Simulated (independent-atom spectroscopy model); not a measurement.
X-ray reflectivity of La / B₄C / NiO / GaAs / InP

Simulated: specular X-ray reflectivity by Parratt recursion with Névot-Croce roughness and Henke factors; no beam divergence or background; θ is the grazing angle of incidence, not 2θ. Photon energy 17479.3 eV; layers from the top.

```
layer  density (g/cm³)  thickness (nm)  roughness of its top (nm)
   La             5.52            5.51                       0.67
  B₄C             2.35            16.2                       0.57
  NiO             6.25            6.27                       0.34
 GaAs              5.3            7.11                       0.89
  InP             4.81       substrate                        0.7
```

```csv
θ (°),log₁₀ R
0.06,-0.02
0.07,-0.02
0.08,-0.03
0.09,-0.04
0.1,-0.05
0.11,-0.07
0.12,-0.21
0.13,-0.08
0.14,-0.10
0.15,-0.18
0.16,-0.35
0.17,-0.87
0.18,-2.06
0.19,-1.09
0.2,-0.85
0.21,-0.83
0.22,-0.91
0.23,-1.10
0.24,-1.42
0.25,-2.02
0.26,-3.83
0.27,-2.33
0.28,-1.88
0.29,-1.75
0.3,-1.79
0.31,-1.96
0.32,-2.24
0.33,-2.65
0.34,-3.22
0.35,-4.24
0.36,-4.31
0.37,-3.39
0.38,-3.02
0.39,-2.87
0.4,-2.87
0.41,-3.04
0.42,-3.38
0.43,-3.76
0.44,-3.52
0.45,-3.17
0.46,-2.97
0.47,-2.90
0.48,-2.93
0.49,-3.05
0.5,-3.29
0.51,-3.75
0.52,-5.09
0.53,-4.22
0.54,-3.55
0.55,-3.26
0.56,-3.15
0.57,-3.15
0.58,-3.26
0.59,-3.47
0.6,-3.82
0.61,-4.41
0.62,-5.96
0.63,-4.81
0.64,-4.26
0.65,-4.00
```

The reflectivity stays below one half from 0.16° on. Away from its ends the grid shows 7 minima deeper than 0.02 in log₁₀ R, and log₁₀ R is -4.0 at 0.65°.
